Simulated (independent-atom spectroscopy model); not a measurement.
# Photoelectron survey of NaSrP₃O₉

Material: NaSrP₃O₉, density 3.012 g/cm³ (from a DFT-relaxed cell). Simulated survey. Each area is atoms × Dirac-Hartree-Slater cross section × dipole angular factor (unpolarised light) × TPP-2M mean free path, with flat transmission and tabulated elemental binding energies, so there are no chemical shifts. The TPP-2M gap parameter is set to 0, which shortens the paths if the solid is an insulator. The tabulated P 2p energy lies about 5 eV above that of elemental phosphorus, near the values of phosphates. At this photon energy non-dipole terms are ignored and TPP-2M is extrapolated. Listed are full shells bound by more than 14 eV, with kinetic energy above 150 eV and area above 1 % of the strongest (a doublet is listed only if both partners pass the cuts on binding and kinetic energy, and then whole if its stronger partner passes 1 %); Auger lines and the 2s levels of N, O and F are left out, and shallow levels are bands in real solids.

Conditions: photon energy 5414.7 eV, 90° between source and analyser.

| binding energy (eV) | assignment | relative intensity |
| --- | --- | --- |
| 20.1 | Sr 4p3/2 | 1.2 |
| 21.6 | Sr 4p1/2 | 0.63 |
| 38.9 | Sr 4s | 1.4 |
| 134.2 | Sr 3d5/2 | 1.5 |
| 135.3 | P 2p3/2 | 1.3 |
| 136.0 | Sr 3d3/2 | 1.0 |
| 136.2 | P 2p1/2 | 0.69 |
| 189.3 | P 2s | 9.2 |
| 270.0 | Sr 3p3/2 | 9.6 |
| 280.3 | Sr 3p1/2 | 5.2 |
| 358.7 | Sr 3s | 9.4 |
| 532.0 | O 1s | 35.7 |
| 1070.8 | Na 1s | 13.1 |
| 1940.0 | Sr 2p3/2 | 51.6 |
| 2007.0 | Sr 2p1/2 | 27.7 |
| 2145.5 | P 1s | 100.0 |
| 2216.0 | Sr 2s | 36.7 |

Question: How do the shares of the listed intensity compare with the atomic fractions?

Answer: Sr: 47.7 % of the intensity, 7.1 % of the atoms; P: 36.4 % of the intensity, 21.4 % of the atoms; O: 11.7 % of the intensity, 64.3 % of the atoms; Na: 4.3 % of the intensity, 7.1 % of the atoms. Subshell cross sections and mean free paths differ from peak to peak.
